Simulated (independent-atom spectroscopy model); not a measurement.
# FeCuRh₄S₈: ion backscattering

Material: FeCuRh₄S₈, density 5.63 g/cm³ (from a DFT-relaxed cell). Calculated for a thin film: kinematic factor at the mean atomic weight, Rutherford cross section in the laboratory frame with L'Ecuyer screening, area = atoms × cross section. Energy loss, isotope splitting and nuclear resonances are left out, resolution is ideal, and atoms about as light as the ion give no peak.

Conditions: 2.3 MeV ⁴He ions, scattering angle 120°.

```csv
energy (keV),assignment,relative intensity,kinematic factor,cross section (b/sr)
1578,S,25.0,0.6861,0.437
1854,Fe,8.3,0.8062,1.17
1903,Cu,10.4,0.8276,1.45
2047,Rh,100.0,0.8898,3.50
```

Problem. How do the shares of the listed intensity compare with the atomic fractions?

Solution. Rh: 69.6 % of the intensity, 28.6 % of the atoms; S: 17.4 % of the intensity, 57.1 % of the atoms; Cu: 7.2 % of the intensity, 7.1 % of the atoms; Fe: 5.8 % of the intensity, 7.1 % of the atoms. The Rutherford cross section grows roughly as Z².
